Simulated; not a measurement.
Computed properties of FePO$_{4}$

FePO4:
```yaml
crystal:
  lattice:
    - [3.91503, 2.60946, 0.00000]
    - [-3.91503, 2.60946, 0.00000]
    - [0.00000, 0.00000, 6.38904]
  atoms:
    - { symbol: Fe, position: [0.00000, 0.00000, 0.00000] }
    - { symbol: Fe, position: [0.00000, 0.00000, 0.50000] }
    - { symbol: P, position: [0.34684, 0.65316, 0.75000] }
    - { symbol: P, position: [0.65316, 0.34684, 0.25000] }
    - { symbol: O, position: [0.23917, 0.76083, 0.94666] }
    - { symbol: O, position: [0.76083, 0.23917, 0.05334] }
    - { symbol: O, position: [0.76083, 0.23917, 0.44666] }
    - { symbol: O, position: [0.23917, 0.76083, 0.55334] }
    - { symbol: O, position: [0.21960, 0.29390, 0.75000] }
    - { symbol: O, position: [0.78040, 0.70610, 0.25000] }
    - { symbol: O, position: [0.29390, 0.21960, 0.25000] }
    - { symbol: O, position: [0.70610, 0.78040, 0.75000] }
```
The run is spin-polarised; directions of the spins, atom by atom: ↑ ↓ 0 0 0 0 0 0 0 0 0 0.

Space group Cmcm (No. 63); conventional cell a = 5.2189 Å, b = 7.8301 Å, c = 6.3890 Å, α = β = γ = 90.00°.

Method: HSE06 (plane waves, PAW). Structure relaxed to zero pressure with the same functional. Other levels are named where they apply.

### Cell and energy

```
Property             Result
---------------  ----------
Volume per atom    10.88 Å³
Density          3.84 g/cm³
```

### Electronic structure

```
Quantity                                                                                   Value
-----------------------  -----------------------------------------------------------------------
Band gap                                                                        3.45 eV (direct)
Valence-band maximum     at Y2 (k = -0.500, 0.500, 0.000 in fractions of the reciprocal vectors)
Conduction-band minimum  at Y2 (k = -0.500, 0.500, 0.000 in fractions of the reciprocal vectors)
```

### Magnetism

```
Quantity                    Value
--------------  -----------------
Magnetic order  antiferromagnetic
Net moment       0.00 μB per atom
```

### Mechanics

```
Quantity                              Value
----------------------------------  -------
Bulk modulus (Birch–Murnaghan fit)  100 GPa
Pressure derivative B′                  4.5
```

### Charges

```
Quantity                                      Result
-------------  -------------------------------------
Bader charges  Fe +2.05, P +3.88, O -1.49 to -1.48 e
```

The workflow started from a Materials Project entry (that database holds measured and hypothetical structures alike); the Crystallography Open Database copy checked does not list it. COD files the formula under space group No. 14, 61, 62, 152. Its standing as an ambient phase is unchecked. The HSE06 relaxation kept the symmetry of its start, as lowered by the spin order; its stability against distortions is not shown here. Spin order of the final state: antiferromagnetic, the only order run, not a proven ground state. Other orbital occupations within this spin state were not tried. The hybrid was solved on a coarse mesh, the path and, where they were found, the r²SCAN edge points; its band edges are the extreme levels among these. Point labels and valley counts follow the cell and symmetry of the run, lower than the named group.

Potentials: the later of the program's two PAW sets.
